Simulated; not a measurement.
Input:

Input:
```yaml
crystal:
  lattice:
    - [3.1449890179, 0.0, 0.0]
    - [-1.5724945089, 2.7236403841, 0.0]
    - [0.0, 0.0, 3.4874658211]
  atoms:
    - { symbol: Hf, position: [0.0, 0.0, 0.0] }
    - { symbol: B, position: [0.3333333333, 0.6666666667, 0.5] }
    - { symbol: B, position: [0.6666666667, 0.3333333333, 0.5] }
kpoints:
  mp_grid: { grid: [15, 15, 12] }
basis: { xc_grid: 2 }
hamiltonian:
  xc: pbe
  pseudopotentials: { kind: paw }
scf:
  occupations: { method: gaussian, width: 0.05 }
relax:
  f_tol: 0.01
  max_steps: 60
  cell: { stress_tol: 0.03 }
output: { eigenvalues: true }
```

Output (shortened):

```
Pseudopotential: Hf, paw, valence charge 26
Pseudopotential: B, paw, valence charge 3
Functional definition: PBE
Crystal: 3 atoms, lattice volume = 29.873 Å³
Basis set: ecut = 420 eV, 563 PW (Γ), exchange–correlation on 48×48×48 points (8 copies of the dense FFT grid, shifted against one another)
Bands: 20, of which v1, the nominal top of the filled ones, is band 16 counted from 1 (15 counted from 0)
Symmetry: 24 space group operations
Space group: P6/mmm (ITA 191), of the structure as read, at distance tolerance 3.1e-5 Å
k-points: 189 of 2700
SCF iter   1: F=—  HF=-16036.215665 eV  |F-HF|=—  |Δ(HF+E_count)|=         —  Δρ=1.80e-3  dr2=1.52e-3  ethr=1.77e-3  ⟨swp⟩=4.1  Hψ=14731  notcnv=0
preconditioner: auto → none
SCF iter   2: F=—  HF=-16036.215368 eV  |F-HF|=—  |Δ(HF+E_count)|=   2.97e-4  Δρ=1.05e-3  dr2=6.14e-4  ethr=4.74e-6  ⟨swp⟩=2.0  Hψ=6474  notcnv=0
SCF iter   3: F=—  HF=-16036.215254 eV  |F-HF|=—  |Δ(HF+E_count)|=   1.13e-4  Δρ=5.87e-4  dr2=1.66e-4  ethr=1.92e-6  ⟨swp⟩=2.0  Hψ=6034  notcnv=0  defer=1
SCF iter   4: F=—  HF=-16036.215163 eV  |F-HF|=—  |Δ(HF+E_count)|=   9.10e-5  Δρ=6.91e-5  dr2=1.66e-6  ethr=5.20e-7  ⟨swp⟩=2.0  Hψ=6784  notcnv=0  defer=1
SCF iter   5: F=—  HF=-16036.215182 eV  |F-HF|=—  |Δ(HF+E_count)|=   1.82e-5  Δρ=1.73e-5  dr2=5.51e-8  ethr=5.17e-9  ⟨swp⟩=2.0  Hψ=6090  notcnv=0  defer=1
SCF iter   6: F=-16036.215182 eV  HF=-16036.215182 eV  |F-HF|=4.50e-9  |Δ(HF+E_count)|=   5.25e-9  Δρ=3.98e-6  dr2=5.87e-9  ethr=1.72e-10  ⟨swp⟩=2.9  Hψ=14554  notcnv=0
SCF 1 converged in 6 iterations: F = -16036.215182 eV  dr2 = 5.87e-9
relax step   1: F+E_penalty+E_count = -16036.21518164 eV  Δ(F+E_penalty+E_count) = +0.000e0 eV  max|allowed force component| = 2.344e-16 eV/Å  Δτ_max = 0.0000 Å  P = +0.014 GPa  Ω = 29.873 Å³  (6 SCF iters, dr2 threshold 1.00e-7 eV, accepted)
Crystal: 3 atoms, lattice volume = 29.873 Å³
iter 1 solved again at ethr=5.86e-9 eV; its pass at ethr=3.10e-3 eV (dr2=1.87e-6 eV) is discarded
SCF iter   1: F=—  HF=-16036.215164 eV  |F-HF|=—  |Δ(HF+E_count)|=         —  Δρ=3.88e-6  dr2=5.60e-9  ethr=5.86e-9  ⟨swp⟩=3.7  Hψ=26774  notcnv=0
preconditioner: auto → none
SCF iter   2: F=—  HF=-16036.215182 eV  |F-HF|=—  |Δ(HF+E_count)|=   1.77e-5  Δρ=1.75e-6  dr2=9.40e-10  ethr=1.75e-11  ⟨swp⟩=2.1  Hψ=6839  notcnv=0
SCF iter   3: F=—  HF=-16036.215182 eV  |F-HF|=—  |Δ(HF+E_count)|=  1.67e-10  Δρ=8.88e-7  dr2=1.11e-10  ethr=2.94e-12  ⟨swp⟩=2.0  Hψ=6070  notcnv=0
SCF iter   4: F=—  HF=-16036.215182 eV  |F-HF|=—  |Δ(HF+E_count)|=  9.09e-12  Δρ=3.67e-7  dr2=1.31e-11  ethr=1.00e-12  ⟨swp⟩=2.5  Hψ=6798  notcnv=0
SCF iter   5: F=-16036.215182 eV  HF=-16036.215182 eV  |F-HF|=5.46e-12  |Δ(HF+E_count)|=  1.82e-12  Δρ=8.75e-8  dr2=7.77e-13  ethr=1.00e-12  ⟨swp⟩=5.2  Hψ=16357  notcnv=0
SCF 2 converged in 5 iterations: F = -16036.215182 eV  dr2 = 7.77e-13
relax step   2: F+E_penalty+E_count = -16036.21518164 eV  Δ(F+E_penalty+E_count) = -2.869e-9 eV  max|allowed force component| = 1.850e-16 eV/Å  Δτ_max = 0.0000 Å  P = +0.014 GPa  Ω = 29.873 Å³  stress off target by 1.79e-2 GPa  SCF on the basis re-selected at …
basis re-selected at this cell: Δ(F+E_penalty+E_count) = -2.869e-9 eV, ΔP = +0.000 GPa vs the last step
the relaxation is at rest under the 24 symmetry operations that the run kept from its start: a minimum is not shown …
SCF converged after 5 iterations
Stability not checked: this state was not tested for a lower state beside it, because too few of the mixer's solves of this state at the end of the SCF gave a …
Free energy (F): -16036.215182 eV
Harris-Foulkes:  -16036.215182 eV  (|F-HF|=5.46e-12)
Internal energy: -16036.214870 eV  (E = F + TS)
E sigma→0 (E₀):  -16036.215026 eV
Entropy (-TS):   -0.000312 eV (-0.104 meV/atom)
Fermi energy:    20.443462 eV
--- Per-component energies (eV) ---
  E_band       = 124.783747
  E_kinetic    = 525.438290
  E_local      = -5290.349581  (includes V_loc(G=0)·N_el)
  E_nonlocal   = -1221.882466
  E_hartree    = 2520.569502
  E_xc         = -366.856100
  E_vxc        = -346.096518  (∫ρ·V_xc dr)
  E_paw        = -7085.342849  (= ΣΔE_a)
  E_vpaw       = 1416.535045  (= ΣTr[D̂ρ^β])
  E_aug_tail   = -0.000007  (compensation charges beyond the density's cutoff)
  E_ewald      = -5117.791659
  E_smearing   = -0.000312  (= −TS)
  E_closure    =  0.000000  (closes the sum)
  Σ components = -16036.215182   (vs F -16036.215182, Δ=0.00e0)
  [band-id]    e_kinetic+e_local+e_nonlocal+2·e_hartree+e_vxc+e_vpaw+e_augmentation_tail = 124.783767   (vs E_band 124.783747, Δ=2.00e-5)
--- Forces (eV/Å), atoms counted from 1 ---
  atom   1  Hf     0.00000000     0.00000000     0.00000000
  atom   2  B      0.00000000     0.00000000     0.00000000
  atom   3  B      0.00000000     0.00000000     0.00000000
  max |Σ_I F_I| component: 5.55e-17 eV/Å
--- Stress (GPa, compression-positive) ---
        0.017895       0.000000       0.000000
        0.000000       0.017895       0.000000
        0.000000       0.000000       0.007102
  P = ⅓ Tr σ = 0.0143 GPa (0.143 kbar)
--- Band table (eV; the first three rows and the last of 189) ---
  k-point 0: bands = ["-41.4046", "-10.2708", "-9.7906", "-9.7906", "6.6800", "8.6188", "8.6407", "8.6510", "8.6510", "8.6550", "8.6550", "8.7488", "17.3996", "17.5033", "17.5033", "17.6522", "24.3780", "24.3780", "25.0003", "25.0003"]
  k-point 1: bands = ["-41.4041", "-10.2893", "-9.7893", "-9.7893", "6.7888", "8.6177", "8.6407", "8.6524", "8.6524", "8.6536", "8.6536", "8.7488", "16.4553", "17.5744", "17.5744", "18.5569", "23.5669", "23.5669", "24.7643", "24.7643"]
  k-point 2: bands = ["-41.4029", "-10.3395", "-9.7856", "-9.7856", "7.1040", "8.6153", "8.6406", "8.6498", "8.6498", "8.6562", "8.6562", "8.7488", "15.3656", "17.7843", "17.7843", "19.5528", "22.5816", "22.5816", "24.1435", "24.1435"]
  k-point 188: bands = ["-41.3443", "-10.3460", "-10.2751", "-10.2751", "8.6328", "8.6328", "8.6453", "8.6473", "8.6473", "8.6691", "8.7233", "11.3172", "11.3172", "14.9025", "17.2348", "17.2348", "24.8056", "25.7805", "27.2490", "27.2490"]
--- Relaxed structure (1 steps of the walk, 1 accepted, 1 SCFs on fresh bases) ---
  F+E_penalty+E_count = -16036.21518164 eV   max|allowed force component| = 1.850e-16 eV/Å   (the final SCF, on the basis selected at the relaxed cell)
  cell:  # Å, volume = 29.8730 Å³
    - [3.1449890178858704, -2.8867490287855423e-11, 0.0]
    - [-1.5724945089179352, 2.72364038412667, 0.0]
    - [0.0, 0.0, 3.4874658211]
  atoms:
    - { symbol: Hf, position: [0.0, 0.0, 0.0] }
    - { symbol: B, position: [0.33333333333333326, 0.6666666666666666, 0.4999999999999999] }
    - { symbol: B, position: [0.6666666666666665, 0.3333333333333333, 0.4999999999999999] }
```

Cost: very roughly 10 core-seconds on shared cores.

The PBE relaxation kept the symmetry of its start. No spin polarisation was allowed. Spin–orbit coupling is left out wherever it is not named.

Potentials: the later of the program's two PAW sets.

The program is a plane-wave DFT code.
